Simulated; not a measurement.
A run. Input:

Input:
```yaml
crystal:
  lattice:
    - [4.2839794922, 0.0, 0.0]
    - [0.0, 4.2839794922, 0.0]
    - [0.0, 0.0, 3.8806544821]
  atoms:
    - { symbol: Ba, position: [0.5, 0.5, 0.5] }
    - { symbol: In, position: [0.0, 0.0, 0.0] }
    - { symbol: O, position: [0.5, 0.0, 0.0] }
    - { symbol: O, position: [0.0, 0.5, 0.0] }
    - { symbol: H, position: [0.0, 0.0, 0.5] }
kpoints:
  mp_grid: { grid: [7, 7, 7] }
hamiltonian:
  xc: pbesol
  pseudopotentials: { paw: { folder: ./paw }, kind: paw }
scf:
  occupations: { method: fixed }
phonons:
  method: dfpt
  response_accuracy: low
  eigenvectors: true
  rigid_motions: translations
  dielectric: true
```

Output (shortened):

```
Pseudopotential: Ba, paw, valence charge 10
Pseudopotential: In, paw, valence charge 13
Pseudopotential: O, paw, valence charge 6
Pseudopotential: H, paw, valence charge 1
Functional definition: PBEsol
Crystal: 5 atoms, lattice volume = 71.220 Å³
Basis set: ecut = 420 eV, 1405 PW (Γ), exchange–correlation on 60×60×54 points (8 copies of the dense FFT grid, shifted against one another)
Bands: 23, of which v1, the nominal top of the filled ones, is band 18 counted from 1 (17 counted from 0)
Symmetry: 16 space group operations
k-points: 172 of 343 (irreducible under 1 space group operation, time reversal used)
SCF iter   1: F=—  HF=-12529.781934 eV  |F-HF|=—  |Δ(HF+E_count)|=         —  Δρ=8.76e-2  dr2=5.17e0  ethr=3.10e-3  ⟨swp⟩=4.8  Hψ=18122  notcnv=0  defer=453
preconditioner: auto → Resta (q_TF=auto, 2.435 Å⁻¹)
SCF iter   2: F=—  HF=-12528.738948 eV  |F-HF|=—  |Δ(HF+E_count)|=    1.04e0  Δρ=3.61e-2  dr2=9.27e-1  ethr=3.10e-3  ⟨swp⟩=3.0  Hψ=9340  notcnv=0  defer=434
SCF iter   3: F=—  HF=-12528.569352 eV  |F-HF|=—  |Δ(HF+E_count)|=   1.70e-1  Δρ=1.67e-2  dr2=2.44e-1  ethr=2.57e-3  ⟨swp⟩=2.2  Hψ=6860  notcnv=0  defer=458
SCF iter   4: F=—  HF=-12528.511854 eV  |F-HF|=—  |Δ(HF+E_count)|=   5.75e-2  Δρ=5.69e-3  dr2=3.43e-2  ethr=6.77e-4  ⟨swp⟩=2.4  Hψ=5447  notcnv=0  defer=506
SCF iter   5: F=—  HF=-12528.503193 eV  |F-HF|=—  |Δ(HF+E_count)|=   8.66e-3  Δρ=1.23e-3  dr2=1.38e-3  ethr=9.53e-5  ⟨swp⟩=3.0  Hψ=6222  notcnv=0  defer=515
SCF iter   6: F=—  HF=-12528.502915 eV  |F-HF|=—  |Δ(HF+E_count)|=   2.78e-4  Δρ=2.15e-4  dr2=3.60e-5  ethr=3.82e-6  ⟨swp⟩=2.4  Hψ=7435  notcnv=0  defer=516
SCF iter   7: F=—  HF=-12528.502916 eV  |F-HF|=—  |Δ(HF+E_count)|=   1.69e-6  Δρ=3.11e-5  dr2=7.89e-7  ethr=1.00e-7  ⟨swp⟩=2.6  Hψ=7116  notcnv=0  defer=503
SCF iter   8: F=—  HF=-12528.502919 eV  |F-HF|=—  |Δ(HF+E_count)|=   2.63e-6  Δρ=6.93e-6  dr2=5.62e-8  ethr=2.19e-9  ⟨swp⟩=2.6  Hψ=7032  notcnv=0  defer=400
SCF iter  10: F=-12528.502919 eV  HF=-12528.502919 eV  |F-HF|=2.36e-11  |Δ(HF+E_count)|=  2.26e-10  Δρ=2.18e-7  dr2=3.34e-11  ethr=1.00e-12  ⟨swp⟩=13.3  Hψ=34711  notcnv=0
SCF 1 converged in 10 iterations: F = -12528.502919 eV  dr2 = 3.34e-11
NSCF: frozen V_eff on 7 k-points
DFPT response loops at Γ: preconditioner auto → Resta (q_TF=auto, 2.435 Å⁻¹)  ε∞=7.5 (no band partly filled) …
── the response to a field inside a basis, on 10×10×10 k-points: an SCF that follows is theirs, and a resumed run solves both again ──
Crystal: 5 atoms, lattice volume = 71.220 Å³
Bands: 19, of which v1, the nominal top of the filled ones, is band 18 counted from 1 (17 counted from 0)
k-points: 75 of 1000
SCF iter   1: F=—  HF=-12528.487825 eV  |F-HF|=—  |Δ(HF+E_count)|=         —  Δρ=3.15e-4  dr2=1.46e-5  ethr=1.00e-1
preconditioner: auto → Resta (q_TF=auto, 2.435 Å⁻¹)
SCF iter   2: F=—  HF=-12528.487828 eV  |F-HF|=—  |Δ(HF+E_count)|=   3.24e-6  Δρ=1.39e-4  dr2=5.49e-6  ethr=4.04e-8
SCF iter   3: F=—  HF=-12528.487830 eV  |F-HF|=—  |Δ(HF+E_count)|=   1.26e-6  Δρ=6.92e-5  dr2=7.89e-7  ethr=1.52e-8
SCF iter   4: F=-12528.487830 eV  HF=-12528.487830 eV  |F-HF|=7.95e-9  |Δ(HF+E_count)|=   4.47e-7  Δρ=4.30e-6  dr2=1.23e-8  ethr=2.19e-9
SCF 1 converged in 4 iterations: F = -12528.487830 eV  dr2 = 1.23e-8
DFPT response loops at Γ: preconditioner auto → Resta (q_TF=auto, 2.435 Å⁻¹)  ε∞=7.4 (no band partly filled) …
WARN: field response: ε∞ stands inside a basis, on 10×10×10 points …
SCF converged after 10 iterations
Free energy (F): -12528.502919 eV
Harris-Foulkes:  -12528.502919 eV  (|F-HF|=2.36e-11)
Internal energy: -12528.502919 eV  (E = F + TS)
E sigma→0 (E₀):  -12528.502919 eV
Fermi energy:    9.092318 eV
--- Per-component energies (eV) ---
  E_band       = -9.452658
  E_kinetic    = 730.511414
  E_local      = -2025.136076  (includes V_loc(G=0)·N_el)
  E_nonlocal   = 530.770986
  E_hartree    = 788.770722
  E_xc         = -488.892485
  E_vxc        = -411.740939  (∫ρ·V_xc dr)
  E_paw        = -9565.717674  (= ΣΔE_a)
  E_vpaw       = -411.400052  (= ΣTr[D̂ρ^β])
  E_aug_tail   = 0.000569  (compensation charges beyond the density's cutoff)
  E_ewald      = -2499.268292
  E_core_change = 0.457917  (= ΣΔE_core)
  E_smearing   =  0.000000  (= −TS)
  E_closure    =  0.000000  (closes the sum)
  Σ components = -12528.502919   (vs F -12528.502919, Δ=0.00e0)
  [band-id]    e_kinetic+e_local+e_nonlocal+2·e_hartree+e_vxc+e_vpaw+e_augmentation_tail = -9.452653   (vs E_band -9.452658, Δ=5.02e-6)
--- Band table (eV; the first three rows and the last of 172) ---
  k-point 0: bands = ["-16.4485", "-7.6490", "-7.4601", "-3.7544", "-3.6040", "-3.6040", "-3.4905", "-2.2038", "-1.6984", "-1.6984", "-1.3089", "5.1391", "5.6916", "5.6916", "7.6529", "8.0923", "8.4181", "8.4181", "13.0059", "13.7748", "15.5111", "16.2586", "16.3549"]
  k-point 1: bands = ["-16.4283", "-7.7079", "-7.4526", "-3.6889", "-3.6183", "-3.6183", "-3.4896", "-2.2018", "-1.6470", "-1.6470", "-1.3156", "4.9530", "5.6321", "5.6321", "7.7127", "7.8691", "8.2992", "8.2992", "13.0225", "14.1970", "14.4223", "15.5855", "16.6118"]
  k-point 2: bands = ["-16.3821", "-7.8412", "-7.4354", "-3.6492", "-3.6492", "-3.5401", "-3.4876", "-2.1972", "-1.5289", "-1.5289", "-1.3078", "4.4933", "5.4749", "5.4749", "7.4396", "8.0021", "8.0825", "8.0825", "11.5376", "15.1363", "15.2094", "15.7743", "17.0445"]
  k-point 171: bands = ["-16.3804", "-7.6215", "-7.0295", "-3.9901", "-3.6757", "-3.6239", "-3.5755", "-3.3377", "-1.5393", "-1.4748", "-1.2448", "3.2004", "6.5974", "7.0583", "7.3946", "7.9288", "8.3391", "8.8408", "13.0590", "13.8510", "14.7995", "15.4437", "17.0276"]
--- Phonons (Γ-DFPT): 9 representative perturbations + reference, on 172 of 343 k-points (Σ response iterations 28) ---
  ASR residual: 1.185e-4 → 0.000e0 eV/Å²; symmetrization residual: 1.951e-5 eV/Å²
  ASR residual per site (eV/Å²): 8.22e-5 1.19e-4 8.32e-5 8.32e-5 5.48e-5
  Γ frequencies (cm⁻¹): 0.00 0.00 0.00 66.25 103.14 103.14 105.35 107.81 182.71 182.71 420.59 420.59 655.97 655.97 1479.16
  ε∞ (high-frequency dielectric tensor):
        5.294573     0.000000     0.000000
        0.000000     5.294573     0.000000
        0.000000     0.000000     5.898916
  ε⁰ (static dielectric tensor: ions relaxed, cell fixed):
       27.870666     0.000000     0.000000
        0.000000    27.870666     0.000000
        0.000000     0.000000   137.866413
  ε⁰ − ε∞ (ionic part):
       22.576093     0.000000     0.000000
        0.000000    22.576093     0.000000
        0.000000     0.000000   131.967498
  softest optical mode at Γ: 66.25 cm⁻¹; the repairs (sum rule, projections) moved no ω² at Γ by more than (9.68 cm⁻¹)²
  Born effective charges Z* (e; rows j = field, columns β = displacement):
    site 0:
         2.66472    0.00000    0.00000
         0.00000    2.66472    0.00000
         0.00000    0.00000    3.01544
    site 1:
         3.58448    0.00000    0.00000
         0.00000    3.58448    0.00000
         0.00000    0.00000    3.25925
    site 2:
        -3.29425    0.00000    0.00000
         0.00000   -2.14731    0.00000
         0.00000    0.00000   -2.28198
    site 3:
        -2.14731    0.00000    0.00000
         0.00000   -3.29425    0.00000
         0.00000    0.00000   -2.28198
    site 4:
        -0.80764    0.00000    0.00000
         0.00000   -0.80764    0.00000
         0.00000    0.00000   -1.71073
  Z* charge neutrality: 2.227e-3 e pre-enforcement
  solved inside a basis spanned on kpoints, on 10×10×10 k-points, its susceptibility summed on 14×14×16 …
  optical modes at Γ without the LO–TO term, one row a degenerate level:
      ω (cm⁻¹)  modes    IR ((D/Å)²/amu)
         66.25      1            17.5680
        103.14      2             7.8112
        105.35      1             4.1601
        107.81      1             0.0000
        182.71      2            14.6430
        420.59      2            58.9921
        655.97      2             0.5575
       1479.16      1            63.9351
  optical modes at Γ + LO–TO along q̂ = [1.0000, 0.0000, 0.0000]:
      ω (cm⁻¹)  modes    IR ((D/Å)²/amu)
         66.25      1            17.5680
        103.14      1             3.9056
        105.35      1             4.1601
        107.81      1             0.0000
        125.23      1             0.1756
        182.71      1             7.3215
        235.31      1             1.6371
        420.59      1            29.4960
        611.68      1            33.2842
        655.97      1             0.2787
        661.75      1             5.9049
       1479.16      1            63.9351
  optical modes at Γ + LO–TO along q̂ = [0.0000, 1.0000, 0.0000]:
      ω (cm⁻¹)  modes    IR ((D/Å)²/amu)
         66.25      1            17.5680
        103.14      1             3.9056
        105.35      1             4.1601
        107.81      1             0.0000
        125.23      1             0.1756
        182.71      1             7.3215
        235.31      1             1.6371
        420.59      1            29.4960
        611.68      1            33.2842
        655.97      1             0.2787
        661.75      1             5.9049
       1479.16      1            63.9351
  optical modes at Γ + LO–TO along q̂ = [0.0000, 0.0000, 1.0000]:
      ω (cm⁻¹)  modes    IR ((D/Å)²/amu)
         98.69      1             0.0136
        103.14      2             7.8112
        107.81      1             0.0000
        182.71      2            14.6430
        318.14      1            16.1592
        420.59      2            58.9921
        655.97      2             0.5575
       1589.76      1            69.4905
```

Cost: very roughly 5 core-minutes on shared cores.

Space group P4/mmm. The start of the workflow was typed in or built on a structure type; neither database checked (COD, Materials Project) lists it. Whether it is the stable phase at ambient conditions was not checked. The cell was relaxed with PBEsol under the symmetry of its start. At this level the phase is dynamically unstable (imaginary phonons). Spin–orbit coupling is left out wherever it is not named.

Potentials: the earlier of the program's two PAW sets. The files were generated under PBE; for other functionals the program regenerates the frozen cores, and for LDA and PBEsol the local potential too.

The program is a plane-wave DFT code.
